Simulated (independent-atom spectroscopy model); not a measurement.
# X-ray reflectivity of In₂O₃ / SiO₂

Model calculation of the specular X-ray reflectivity by Parratt recursion with Névot-Croce roughness and Henke factors; no beam divergence or background; θ is the grazing angle of incidence, not 2θ. Photon energy 10000 eV; layers from the top.

```
layer  density (g/cm³)  thickness (nm)  roughness of its top (nm)
In₂O₃             6.15            6.78                       0.17
 SiO₂              2.2       substrate                       0.76
```

```
θ (°)  log₁₀ R
  0.1    -0.02
 0.15    -0.04
  0.2    -0.21
 0.25    -0.42
  0.3    -0.66
 0.35    -0.94
  0.4    -1.27
 0.45    -1.66
  0.5    -2.14
 0.55    -2.69
  0.6    -3.01
 0.65    -2.90
  0.7    -2.78
 0.75    -2.75
  0.8    -2.80
 0.85    -2.92
  0.9    -3.09
 0.95    -3.32
    1    -3.56
 1.05    -3.77
  1.1    -3.86
 1.15    -3.85
  1.2    -3.83
 1.25    -3.83
  1.3    -3.86
 1.35    -3.94
  1.4    -4.04
 1.45    -4.15
  1.5    -4.27
 1.55    -4.36
  1.6    -4.43
 1.65    -4.47
  1.7    -4.50
 1.75    -4.54
  1.8    -4.58
 1.85    -4.63
  1.9    -4.69
 1.95    -4.76
    2    -4.82
 2.05    -4.88
  2.1    -4.93
 2.15    -4.98
  2.2    -5.02
 2.25    -5.07
  2.3    -5.11
 2.35    -5.16
  2.4    -5.20
 2.45    -5.25
  2.5    -5.30
 2.55    -5.34
```

The reflectivity stays below one half from 0.25° on. Away from its ends the grid shows 2 minima deeper than 0.02 in log₁₀ R, and log₁₀ R is -5.3 at 2.55°.
